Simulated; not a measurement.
A starting guess for IrRhN2:

```xyz
4
Lattice="1.4313 0.8264 6.0193 -1.4313 0.8264 6.0193 0.0000 -1.6527 6.0193" Properties=species:S:1:pos:R:3 pbc="T T T"
Ir     0.0000     0.0000     9.0290
Rh     0.0000     0.0000     0.0000
N      0.0000     0.0000    16.0311
N      0.0000     0.0000     2.0268
```

Spin-polarised; directions of the starting spins, atom by atom: ↑ ↑ 0 0.

Problem. What pressure and largest force component does plane-wave PAW PBE find here?

Solution. 44.0 GPa and 4.59 eV/Å.

Problem. Cell and atoms are relaxed under the start's symmetry. What changes?

Solution. The volume grows by 9.0 % and the energy changes by -286 meV/atom; space group R-3m. Structure at the end of this first relaxation, on a coarse k-mesh:
```xyz
4
Lattice="1.4659 0.8463 6.2547 -1.4659 0.8463 6.2547 0.0000 -1.6927 6.2547" Properties=species:S:1:pos:R:3 pbc="T T T"
Ir     0.0000     0.0000     9.3821
Rh     0.0000     0.0000     0.0000
N      0.0000     0.0000    16.8231
N      0.0000     0.0000     1.9411
```

The start of the workflow was typed in or built on a structure type; neither database checked (COD, Materials Project) lists it. Its standing as an ambient phase is unchecked. Symmetry was held in the PBE relaxation; its stability against distortions is not shown here. The relaxation began spin-polarised and lost most of its moment: about 0.1 μB per cell is left, mainly on Rh. Its formation energy is positive at this level, so the cell may be metastable or incomplete. Spin–orbit coupling is left out wherever it is not named.

Potentials: the earlier of the program's two PAW sets.
